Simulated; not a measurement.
Here is the system:

LiBr:
```
CELL_PARAMETERS angstrom
      0.00000     2.74004     2.74004
      2.74004     0.00000     2.74004
      2.74004     2.74004     0.00000
ATOMIC_POSITIONS crystal
  Li 0.00000 0.00000 0.00000
  Br 0.50000 0.50000 0.50000
```

This is the r²SCAN-relaxed structure.

Question: All from DFT-r²SCAN with PAW potentials, unless another level is named. Predict the gap with spin–orbit coupling.

Answer: 5.70 eV.

Question: Give the band gap.

Answer: 5.87 eV (smallest direct gap 5.88 eV).

Question: What about the electron effective mass?

Answer: 0.36 mₑ (isotropic).

Question: Give the conduction-band minimum.

Answer: at Γ.

Space group Fm-3m (rock salt). Symmetry was held in the r²SCAN relaxation; phonons on a q-mesh show no instability. Spin–orbit coupling is left out wherever it is not named.

Potentials: the later of the program's two PAW sets.
